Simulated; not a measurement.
## MgCl2O8 at a changed volume — ¹⁷O NMR of the central transition

Cell: a COD entry, relaxed with PBE at fixed cell and then changed (volume scaled by 1.02).

Space group P2_1/c (No. 14); a = 4.8892, b = 8.4729, c = 7.9252 Å, β = 118.77°.

| site | Wyckoff | site symmetry | x | y | z |
| --- | --- | --- | --- | --- | --- |
| Mg | 2a | -1 | 0.0000 | 0.0000 | 0.0000 |
| Cl | 4e | 1 | 0.3088 | 0.3310 | 0.2478 |
| O7 | 4e | 1 | 0.2793 | 0.1594 | 0.2135 |
| O11 | 4e | 1 | 0.0543 | 0.3810 | 0.2862 |
| O15 | 4e | 1 | 0.6095 | 0.3559 | 0.4267 |
| O19 | 4e | 1 | 0.2967 | 0.4144 | 0.0870 |

One atom of each set is listed.

Level of theory: DFT, PBE, plane waves and PAW, scalar-relativistic, 420 eV cutoff, Γ-centred 5×3×3 k-points, Fermi–Dirac smearing 0.02 eV.

¹⁷O has I = 5/2 and Q = -25.58 mb (Pyykkö 2018); at 9.4 T its Larmor frequency is ν₀ = 54.3 MHz. Only the quadrupole interaction is simulated: positions count from each site's isotropic chemical shift, and J coupling is left out, as are shift anisotropy and dipolar coupling, which fast spinning averages.

Simulated pattern of one O site (fast magic-angle spinning, Gaussian broadening 2 kHz):

offset (kHz), height and a bar:
```
   -39.12          0 
   -37.96          2 #
   -36.79          5 #
   -35.63          6 ##
   -34.47          6 ##
   -33.30          6 ##
   -32.14          6 ##
   -30.98          7 ##
   -29.81          7 ##
   -28.65          7 ##
   -27.49          7 ##
   -26.32          8 ##
   -25.16         15 ####
   -24.00         51 ###############
   -22.83         82 #########################
   -21.67         68 #####################
   -20.51         54 ################
   -19.34         48 ##############
   -18.18         45 #############
   -17.02         43 #############
   -15.85         42 #############
   -14.69         43 #############
   -13.53         43 #############
   -12.36         45 #############
   -11.20         47 ##############
   -10.04         51 ###############
    -8.87         58 ##################
    -7.71         73 ######################
    -6.55        100 ##############################
    -5.38         88 ##########################
    -4.22         27 ########
    -3.06          2 #
```

(1) Which |C_Q| and η does the pattern imply?

Answers

(1) The pattern spans 32.6 kHz before broadening and its centre of gravity is at -15.0 kHz, which fixes P_Q; the places of the horns and steps fix η. That gives P_Q = 11.7 MHz, |C_Q| = 11.7 MHz and η = 0.03, the values that the calculation gives site O19 (1 Cl at 1.43 Å). The other sites have |C_Q| = 12.6, 12.6, 12.7 MHz. The sign of C_Q can't be read from the pattern.

At O19 V_zz points along its bond to Cl (within 1°).

The atoms aren't relaxed in the changed cell (largest force 0.5 eV/Å).

Cost: the run behind this (22 atoms in its input) took 42 s (wall time) on 2 threads of Arm Neoverse N1, with a peak memory of 0.8 GiB. The command was `dft run input.yaml --threads 2 --pin off --max-ram 5120MiB --backend cpu --events-out ev --progress --plain --runs-dir out`. The host was shared with other jobs. The program was a development build.
